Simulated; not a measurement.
Problem. CoPdO₂ in space group R-3m (No. 166; Pd on 3a, Co on 3b, O on 6c) is relaxed with HSE06 in a plane-wave PAW code. What lattice parameters of the conventional cell result?

Solution. a = 2.830 Å, c = 17.608 Å.

Problem. Give the free coordinates with the occupied sites.

Solution. In one choice of origin and axes:

```json
[
 {"atom": "Pd", "site": "3a", "symmetry": "-3m", "x": "0.0000", "y": "0.0000", "z": "0.0000"},
 {"atom": "Co", "site": "3b", "symmetry": "-3m", "x": "0.0000", "y": "0.0000", "z": "0.5000"},
 {"atom": "O", "site": "6c", "symmetry": "3m", "x": "0.0000", "y": "0.0000", "z": "0.1127"}
]
```

Problem. Is it a metal or does it have a gap at this level?

Solution. No gap at this level.

The cell was relaxed with HSE06 under the symmetry of its start. The workflow began spin-polarised and lost its moments. The hybrid run found no gap, on a coarse k-mesh. Scalar-relativistic: spin–orbit coupling is off unless named, which matters more the heavier the elements.

Potentials: the later of the program's two PAW sets.
